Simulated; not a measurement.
A run. Input:

Input:
```yaml
crystal:
  lattice:
    - [4.1918706514, 0.0, 0.0]
    - [0.0, 4.1918706514, 0.0]
    - [0.0, 0.0, 4.1918706514]
  atoms:
    - { symbol: O, position: [0.0, 0.5, 0.5] }
    - { symbol: O, position: [0.5, 0.0, 0.5] }
    - { symbol: O, position: [0.5, 0.5, 0.0] }
    - { symbol: Ba, position: [0.0, 0.0, 0.0] }
    - { symbol: Zr, position: [0.5, 0.5, 0.5] }
kpoints:
  mp_grid: { grid: [5, 5, 5] }
hamiltonian:
  xc: hse06
  pseudopotentials: { kind: paw }
scf:
  occupations: { method: fixed }
checkpoint: { read: static.run }
output: { bader: true, populations: true }
```

Output (shortened):

```
WARN checkpoint.read: basis.xc_grid differs: saved 2, current 1 (points along each axis for each point of the dense box …
WARN checkpoint.read: where the exact-exchange loop starts from the saved orbitals it accepts no state on its first cycle, because this run solves another …
Pseudopotential: O, paw, valence charge 6
Pseudopotential: Ba, paw, valence charge 10
Pseudopotential: Zr, paw, valence charge 12
Functional definition: HSE06
davidson cushion auto → on  (no smearing: the cushion is to keep the highest requested band from converging to the state above it …
Crystal: 5 atoms, lattice volume = 73.659 Å³
Basis set: ecut = 420 eV, 1419 PW (Γ)
Bands: 25, of which v1, the nominal top of the filled ones, is band 20 counted from 1 (19 counted from 0)
Symmetry: 48 space group operations
Space group: Pm-3m (ITA 221), of the structure as read, at distance tolerance 4.2e-5 Å
k-points: 10 of 125
Exchange kernel: α = 0.2500, screened, ω = 0.2079 Å⁻¹, Wigner–Seitz truncation, v(0) = 1045.9924 eV·Å³, q-mesh 5×5×5, nearest image of the exchange supercell L …
Frozen-core exchange: fock
iter 1 solved again at ethr=1.34e-9 eV; its pass at ethr=1.00e-1 eV (dr2=5.38e-7 eV) is discarded
SCF iter   1: F=—  HF=-11851.482896 eV  |F-HF|=—  |Δ(HF+E_count)|=         —  Δρ=5.09e-5  dr2=1.86e-6  ethr=1.34e-9  ⟨swp⟩=4.9  Hψ=1246  notcnv=0
preconditioner: auto → none
SCF iter   2: F=—  HF=-11851.482896 eV  |F-HF|=—  |Δ(HF+E_count)|=   3.20e-7  Δρ=3.19e-5  dr2=7.46e-7  ethr=1.34e-9  ⟨swp⟩=4.2  Hψ=833  notcnv=0
iter 3 solved again at ethr=1.46e-11 eV; its pass at ethr=1.34e-9 eV (dr2=5.82e-9 eV) is discarded
SCF iter   3: F=—  HF=-11851.482896 eV  |F-HF|=—  |Δ(HF+E_count)|=   1.66e-7  Δρ=5.57e-6  dr2=7.89e-7  ethr=1.46e-11  ⟨swp⟩=4.6  Hψ=1489  notcnv=0
SCF iter   4: F=—  HF=-11851.482903 eV  |F-HF|=—  |Δ(HF+E_count)|=   7.43e-6  Δρ=3.89e-5  dr2=1.04e-6  ethr=1.44e-11  ⟨swp⟩=6.9  Hψ=1315  notcnv=0  defer=1
SCF iter   5: F=-11851.482903 eV  HF=-11851.482903 eV  |F-HF|=4.66e-10  |Δ(HF+E_count)|=   3.02e-7  Δρ=2.04e-6  dr2=1.13e-8  ethr=1.44e-11  ⟨swp⟩=5.9  Hψ=1143  notcnv=0
SCF 1 converged in 5 iterations: F = -11851.482903 eV  dr2 = 1.13e-8
hybrid outer 1: dexx = +1.377e-8 eV, tail = 2.13e-8 eV
Crystal: 5 atoms, lattice volume = 73.659 Å³
Exchange kernel: α = 0.2500, screened, ω = 0.2079 Å⁻¹, Wigner–Seitz truncation, v(0) = 1045.9924 eV·Å³, q-mesh 5×5×5, nearest image of the exchange supercell L …
Frozen-core exchange: fock
SCF iter   1: F=—  HF=-11851.482903 eV  |F-HF|=—  |Δ(HF+E_count)|=         —  Δρ=4.91e-6  dr2=1.30e-8  ethr=2.50e-9  ⟨swp⟩=2.0  Hψ=550  notcnv=0
preconditioner: auto → none
iter 2 solved again at ethr=1.06e-12 eV; its pass at ethr=3.13e-11 eV (dr2=4.24e-10 eV) is discarded
SCF iter   2: F=-11851.482903 eV  HF=-11851.482903 eV  |F-HF|=2.36e-10  |Δ(HF+E_count)|=   2.71e-9  Δρ=1.61e-6  dr2=7.24e-10  ethr=1.06e-12  ⟨swp⟩=4.2  Hψ=1328  notcnv=0
SCF 2 converged in 2 iterations: F = -11851.482903 eV  dr2 = 7.24e-10
hybrid outer 2: dexx = +1.564e-9 eV, tail = 1.48e-9 eV, Δε = 6.60e-5 eV (about 1.84e-5 eV left of the loop's levels)
hybrid SCF converged: 2 outer / 7 inner (+0 warm-up), last move |dexx| = 1.56e-9 eV, tail = 1.48e-9 eV
Stability not checked (fock_operator)
Free energy (F): -11851.482903 eV
Frozen-core exchange: fock
Harris-Foulkes:  -11851.482903 eV  (|F-HF|=2.36e-10)
Internal energy: -11851.482903 eV  (E = F + TS)
E sigma→0 (E₀):  -11851.482903 eV
Fermi energy:    8.681376 eV
--- Per-component energies (eV) ---
  E_band       = -163.889919
  E_kinetic    = 1035.946548
  E_local      = -1936.117872  (includes V_loc(G=0)·N_el)
  E_nonlocal   = 270.701104
  E_hartree    = 687.373067
  E_xc         = -446.459583
  E_vxc        = -490.875608  (∫ρ·V_xc dr)
  E_exx        = -109.273698  (= α·E_x^exact, valence–valence)
  E_paw        = -8659.601483  (= ΣΔE_a)
  E_vpaw       = -199.749927  (= ΣTr[D̂ρ^β])
  E_aug_tail   = 0.007302  (compensation charges beyond the density's cutoff)
  E_ewald      = -2693.435983
  E_core_change = -0.622306  (= ΣΔE_core)
  E_smearing   =  0.000000  (= −TS)
  E_closure    =  0.000000  (closes the sum)
  Σ components = -11851.482903   (vs F -11851.482903, Δ=1.82e-12)
  [band-id]    e_kinetic+e_local+e_nonlocal+2·e_hartree+e_vxc+2·e_exx+e_vpaw+e_augmentation_tail = -163.889714   (vs E_band -163.889919, Δ=2.05e-4)
--- Band table (eV; the first three rows and the last of 10) ---
  k-point 0: bands = ["-41.0402", "-17.8333", "-17.8333", "-17.8333", "-17.7573", "-9.1421", "-8.8587", "-8.8587", "-1.8699", "-1.8699", "-1.8699", "7.1869", "7.1869", "7.1869", "7.7144", "7.7144", "7.7144", "8.5284", "8.5284", "8.5284", "13.5121", "13.5121"]
  k-point 1: bands = ["-41.0390", "-18.0245", "-17.8297", "-17.8297", "-17.6490", "-9.1614", "-8.8508", "-8.5425", "-1.8392", "-1.8392", "-1.7939", "6.4755", "7.0651", "7.0651", "7.4063", "7.4063", "7.4747", "7.6970", "8.4014", "8.4014", "13.6403", "14.3721"]
  k-point 2: bands = ["-41.0369", "-18.2197", "-17.8237", "-17.8237", "-17.5778", "-9.2857", "-8.8380", "-7.8892", "-1.7886", "-1.7886", "-1.6711", "5.0426", "6.8017", "6.8017", "7.0035", "7.0352", "7.0352", "7.1315", "8.2700", "8.2700", "13.8818", "15.8959"]
  k-point 9: bands = ["-41.0303", "-18.0954", "-18.0906", "-18.0906", "-17.6144", "-7.9834", "-7.9082", "-7.9082", "-2.3230", "-2.3230", "-2.1854", "4.9665", "4.9665", "5.1742", "5.9144", "6.1753", "6.1753", "8.5683", "8.5683", "8.6814", "16.4179", "16.5881"]
  guard bands above this table: 3 of the run's 25 bands. The solve was not asked for them (output.publish_guard_bands: true or output.eigenvalues …
--- Löwdin populations: 5 sites ---
  site symbol       q [e]
     0      O      6.9386
     1      O      6.9386
     2      O      6.9386
     3     Ba      8.1976
     4     Zr     10.6209
  spilling = 0.009141 (of n_electrons = 40.000000)
--- Bader charges: 5 sites ---
  site symbol  charge [e]  shift [e]
     0      O     -1.4281     0.0003
     1      O     -1.4281     0.0003
     2      O     -1.4281     0.0003
     3     Ba      1.5925     0.0000
     4     Zr      2.6918     0.0010
  shift: an alarm, by how much a part of what the PAW files miss would move the charge. Where it is large, compare
  with a run on PAW files of another source; a small one proves nothing
  estimated error of the sums over rays = 4.1e-4 e
```

Cost: about 70 core-seconds (a rough figure) on shared cores.

Symmetry was held in the HSE06 relaxation. No spin polarisation was allowed. Scalar-relativistic: spin–orbit coupling is off unless named, which matters more the heavier the elements.

Potentials: the later of the program's two PAW sets.

The program is a plane-wave DFT code.
